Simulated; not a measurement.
**RaS (CsCl-type structure)**

The computed numbers are results of PBE, scalar-relativistic (no spin polarisation) in a plane-wave PAW code at 600 eV, Γ-centred 6×6×6 mesh, 0.05 eV Gaussian smearing. The datasets are the program's generated set soft_2.

```cif
data_structure
_symmetry_space_group_name_H-M 'P 1'
_symmetry_Int_Tables_number 1
_cell_length_a 3.9461
_cell_length_b 3.9461
_cell_length_c 3.9461
_cell_angle_alpha 90.000
_cell_angle_beta 90.000
_cell_angle_gamma 90.000
_cell_volume 61.45
loop_
_atom_site_label
_atom_site_type_symbol
_atom_site_fract_x
_atom_site_fract_y
_atom_site_fract_z
_atom_site_occupancy
Ra1 Ra 0.00000 0.00000 0.00000 1
S1 S 0.50000 0.50000 0.50000 1
```

This is a trial structure: the heavier alkaline earths' oxides and chalcogenides take the rock-salt structure.

The cell is relaxed to zero pressure at this level.

Path: Γ–X–M–Γ–R–X | R–M, with Γ = (0.000, 0.000, 0.000), X = (0.000, 0.500, 0.000), M = (0.500, 0.500, 0.000), R = (0.500, 0.500, 0.500) in reciprocal vectors of the calculation's cell.

Task: Is it a metal or an insulator, and if it has a gap, where are the band edges on this path?

Result: An insulator with a gap of 1.93 eV on the path, the valence band topping at Γ and the conduction band bottoming at Γ; the smallest direct gap is 1.93 eV.

Levels between -5 and 3 eV from the Fermi level at the path's named points:
```tsv
point	below E_F (eV)	above E_F (eV)
Γ	-0.96 -0.96 -0.96	0.96 0.96 2.03
X	-3.70 -1.52 -1.52	2.08
M	-1.94 -1.94 -1.02	1.39 2.72
R	-3.38 -3.38 -3.38
```

Formal charges Ra²⁺, S²⁻ balance and leave closed shells on every ion, so a band insulator is expected, and the gap is 1.93 eV.

Cost: 11 s on 2 threads of Arm Neoverse V1 (shared host), peak memory 0.46 GiB.

Kohn–Sham gaps of semilocal functionals lie under measured ones, often by a third or more. No spin–orbit coupling, a notable omission for heavy elements.
